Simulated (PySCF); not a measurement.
C3H4ClNSi (SMILES Cl[Si@H]1C=CC=N1): properties at several levels of theory

```csv
quantity,value,level,conditions
dipole moment,3.38 D,"HF/def2-TZVP, PySCF",[1]
dipole moment,2.84 D,"PBE/def2-TZVP, PySCF",[1]
highest occupied level,-10.26 eV,"HF/def2-TZVP, PySCF",[1]
highest occupied level,-6.21 eV,"PBE/def2-TZVP, PySCF",[1]
mean static polarisability,68.3 bohr³,"HF/def2-TZVP, PySCF",[1]
mean static polarisability,74.5 bohr³,"PBE/def2-TZVP, PySCF",[1]
orbital gap,11.67 eV,"HF/def2-TZVP, PySCF",[1]
orbital gap,2.90 eV,"PBE/def2-TZVP, PySCF",[1]
```

[1] gas phase, geometry B3LYP-D3(BJ)/def2-SVP.

Read each number with its level of theory.
